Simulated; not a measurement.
In plane-wave PAW PBEsol, GaMo₃N in the anti-perovskite structure (Pm-3m) relaxes to a = 4.062 Å. Ga has 12 nearest neighbours from 2.87 Å (cuboctahedral); N has 6 nearest neighbours from 2.03 Å (octahedral). Its formation energy from the elements is -0.26 eV/atom, with no fitted shifts.

Electronic character: metallic (no gap). Gap from PBEsol with spin–orbit coupling: none (metallic). The magnetic state found is non-magnetic (starting moments vanished).

An equation-of-state fit gives a bulk modulus of 264 GPa. The relaxed-ion elastic constants in GPa are C11 = 540, C12 = 128, C44 = 87.1. The elastic constants imply a Debye temperature near 514 K. The highest mode at Γ lies at 615 cm⁻¹.

The start of the workflow was typed in or built on a structure type; neither database checked (COD, Materials Project) lists it. Whether it is the stable phase at ambient conditions was not checked. Symmetry was held in the PBEsol relaxation; phonons show weakly imaginary modes. The workflow began spin-polarised and lost its moments. As this level gives no gap, shear constants depend on the k-mesh and smearing (Fermi–Dirac, 0.1 eV here). As this level gives no gap, phonon frequencies hold no LO–TO term and depend on the k-mesh and smearing (Fermi–Dirac, 0.1 eV here). The references are the lowest solids computed at this level, not always the standard phases (solids in place of the gases). Spin–orbit coupling is left out wherever it is not named.

Potentials: the later of the program's two PAW sets.
